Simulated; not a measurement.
A generated cell, not matched to a known phase here, of YSF: P4/nmm, origin choice 1 (No. 129), tP6; a = b = 4.3553 Å, c = 5.9274 Å, α = β = γ = 90.00°; Y 2c (0.000, 0.500, 0.245); S 2b (0.500, 0.500, 0.500); F 2a (0.000, 0.000, 0.000). The numbers are results of PBEsol (plane waves to 420 eV, PAW, scalar-relativistic), not measurements. Element references, the lowest calculated here: Y (R-3m, not the ambient form), S (Fddd), F (R-3m, a generated molecular cell); gases are represented by their molecular solids.

Total energies (eV/atom, σ → 0; comparable only within this code, potentials and settings):

```json
[
 {"phase": "YSF (P4/nmm)", "E (eV/atom)": "-1828.572"},
 {"phase": "Y (R-3m)", "E (eV/atom)": "-3795.074"},
 {"phase": "S (Fddd)", "E (eV/atom)": "-884.892"},
 {"phase": "F (R-3m)", "E (eV/atom)": "-797.657"},
 {"phase": "YF3 (Pnma)", "E (eV/atom)": "-1551.159"}
]
```

Problem. What is the formation energy of this P4/nmm form of YSF from the elements?

Solution. E_f = -1828.572 − [1 × (-3795.074) + 1 × (-884.892) + 1 × (-797.657)] / 3 = -2.70 eV/atom (-8.1 eV per formula unit).

A lower structure of this composition may exist.

Static energies, no anion corrections, no zero-point energy. Values are rounded to 0.01 eV/atom. Not shown to be the ambient phase of their composition (a lower form may be missing, and a cell relaxed within its start's symmetry can be a saddle point): YSF (P4/nmm). The compounds carry no spin polarisation.
